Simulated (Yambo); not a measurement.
Yambo input for a free-standing CdCl2 monolayer (symmetry P-3m1, slab cell 15.9 Å high) under biaxial strain of +3 % in the plane (a = b = 3.930 Å, c = 15.900 Å, α = β = 90.00°, γ = 120.00°), on PBEsol (pw.x of Quantum ESPRESSO, ONCV potentials, without SOC) wavefunctions on a 18×18×1 mesh:

```
rim_cut
optics
chi
dipoles
kernel
RandQpts= 1000000
RandGvec= 2 Ry
CUTGeo= "slab z"
FFTGvecs= 30 Ry
Chimod= "HARTREE"
NGsBlkXd= 2 Ry
% QpntsRXd
 1 | 1 |
%
% BndsRnXd
 5 | 53 |
%
GrFnTpXd= "R"
% EnRngeXd
 0.0 | 20.0 | eV
%
% DmRngeXd
 0.2 | 0.2 | eV
%
CGrdSpXd= 50
ETStpsXd= 161
% LongDrXd
 1.0 | 0.0 | 0.0 |
%
```

First lines of the file o-*.alpha_q1_inv_rpa_dyson:

```
Polarizability  ( -<<X>> ) @ Q(1):   1.00000000     0.00000000     0.00000000    [q->0 direction]
#
# Polarizability units: length
#
# [ X ] Hartree size     :   79
# [GEN] GF Energies     : Perdew, Burke & Ernzerhof SOL(X)+Perdew, Burke & Ernzerhof SOL(C)
# [GEN] Green`s Function     : Retarded
#
# [GEN] Gauge     : Length
# [GEN] [r,Vnl] included     : yes
#
#    E[1] [eV]     Im(alpha)     Re(alpha)     Im(alpha_o)     Re(alpha_o)
#
     0.000000     0.798508E-8     2.142121     0.62229E-17     2.553773
     0.125000     0.001940     2.142725     0.002314     2.554493
     0.250000     0.003889     2.144538     0.004639     2.556656
     0.375000     0.005858     2.147570     0.006987     2.560273
     0.500000     0.007855     2.151835     0.009367     2.565361
     0.625000     0.009893     2.157355     0.011793     2.571943
     0.750000     0.011981     2.164157     0.014277     2.580052
     0.875000     0.014131     2.172277     0.016832     2.589727
     1.000000     0.016357     2.181756     0.019472     2.601017
     1.125000     0.018672     2.192646     0.022215     2.613980
     1.250000     0.021093     2.205005     0.025078     2.628683
     1.375000     0.023637     2.218906     0.028080     2.645206
     1.500000     0.026325     2.234428     0.031245     2.663643
     1.625000     0.029180     2.251667     0.034598     2.684100
     1.750000     0.032228     2.270735     0.038170     2.706702
     1.875000     0.035503     2.291757     0.041994     2.731592
     2.000000     0.039042     2.314885     0.046114     2.758939
     2.125000     0.042890     2.340291     0.050579     2.788937
     2.250000     0.047103     2.368180     0.055447     2.821812
     2.375000     0.051749     2.398793     0.060794     2.857831
     2.500000     0.056913     2.432415     0.066710     2.897309
     2.625000     0.062703     2.469388     0.073309     2.940622
     2.750000     0.069259     2.510124     0.080740     2.988219
     2.875000     0.076766     2.555128     0.089196     3.040649
     3.000000     0.085471     2.605024     0.098935     3.098584
     3.125000     0.095722     2.660597     0.110315     3.162864
     3.250000     0.108016     2.722848     0.123848     3.234557
     3.375000     0.123103     2.793085     0.140292     3.315042
     3.500000     0.142175     2.873037     0.160847     3.406131
     3.625000     0.167265     2.964997     0.187534     3.510220
     3.750000     0.202127     3.071801     0.224047     3.630280
```
(The file goes on to the top of the energy range; α is in bohr.) Convergence of the RPA response with its 18×18×1 mesh was not tested.

Geometry strained from the cell relaxed with PBEsol, atoms relaxed again.

This is a model layer cut from the bulk structure; whether it is stable on its own was not checked.
